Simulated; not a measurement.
AlP (zinc blende)

```yaml
crystal:
  lattice:
    - [0.00000, 2.73917, 2.73917]
    - [2.73917, 0.00000, 2.73917]
    - [2.73917, 2.73917, 0.00000]
  atoms:
    - { symbol: P, position: [0.25000, 0.25000, 0.25000] }
    - { symbol: Al, position: [0.00000, 0.00000, 0.00000] }
```

The slice is a {100} plane (indices of the conventional cell) through the point (0.250, 0.250, 0.250) (fractional), spanned by u = [100] and v = [0 1 -1] in vectors of this cell: u (3.87 Å) and v (3.87 Å, at 90° to u). It covers one period; positions are fractions (u, v).

All values below come from r2SCAN (plane waves to 500 eV, PAW, scalar-relativistic). k mesh 10×10×10. Inside the PAW spheres the values are not all-electron values, and peaks at nuclei hang on which shells count as valence. AlP was relaxed with its symmetry unable to fall. The PAW data are the program's earlier set.

Three fields on this plane, each scaled to ten steps between its own extremes (0 low, 9 high; the total valence density on a logarithmic scale, the potential cut 8 eV below its top; x marks points blanked near nuclei; v = 0 in the bottom row):

Map A
```
|xxxxxxx85422122458xxxxxx|
|xxxxxx9753211123579xxxxx|
|xxxxxx8643211123468xxxxx|
|xxxxx975321111123579xxxx|
|xxxx97542111011124579xxx|
|xx987543210000012345789x|
|887654321100000112345678|
|555432211000000011223455|
|443321110000000001112334|
|222211000000000000011222|
|221111000000000000011112|
|111110000000000000001111|
|221111000000000000011112|
|222211000000000000011222|
|443321110000000001112334|
|555432211000000011223455|
|887654321100000112345678|
|xx987543210000012345789x|
|xxxx97542111011124579xxx|
|xxxxx975321111123579xxxx|
|xxxxxx8643211123468xxxxx|
|xxxxxx9753211123579xxxxx|
|xxxxxxx85422122458xxxxxx|
|xxxxxxx85422122458xxxxxx|
```

Map B
```
|xxxxxxx36676667663xxxxxx|
|xxxxxx0467777777640xxxxx|
|xxxxxx2577777777752xxxxx|
|xxxxx047888888888740xxxx|
|xxxx04688888888888640xxx|
|xx024688999989999886420x|
|334578899999999999887543|
|566788999999999999988766|
|667788999999999999988776|
|677788999999999999988777|
|667788999999999999988776|
|667788899999999999888776|
|667788999999999999988776|
|677788999999999999988777|
|667788999999999999988776|
|566788999999999999988766|
|334578899999999999887543|
|xx024688999989999886420x|
|xxxx04688888888888640xxx|
|xxxxx047888888888740xxxx|
|xxxxxx2577777777752xxxxx|
|xxxxxx0467777777640xxxxx|
|xxxxxxx36676667663xxxxxx|
|xxxxxxx35666666653xxxxxx|
```

Map C
```
|xxxxxxx30001210003xxxxxx|
|xxxxxx8311123211138xxxxx|
|xxxxxx7312334332137xxxxx|
|xxxxx952234555432259xxxx|
|xxxx95322356665322359xxx|
|xx875322346777643223578x|
|333322234567876543222333|
|001122345678887654322110|
|001233456789998765433210|
|001345667899999876654310|
|112356778999999987765321|
|123456788999999988765432|
|112356778999999987765321|
|001345667899999876654310|
|001233456789998765433210|
|001122345678887654322110|
|333322234567876543222333|
|xx875322346777643223578x|
|xxxx95322356665322359xxx|
|xxxxx952234555432259xxxx|
|xxxxxx7312334332137xxxxx|
|xxxxxx8311123211138xxxxx|
|xxxxxxx30001210003xxxxxx|
|xxxxxxx30001110003xxxxxx|
```

Task: Assign the maps to these fields: density of the lowest conduction band (whole band as if filled, smooth part); density of the highest valence band (whole band, smooth part); electrostatic potential energy of an electron, from the cell's mean.

Result: A is the density of the highest valence band (whole band, smooth part); B is the electrostatic potential energy of an electron, from the cell's mean; C is the density of the lowest conduction band (whole band as if filled, smooth part).
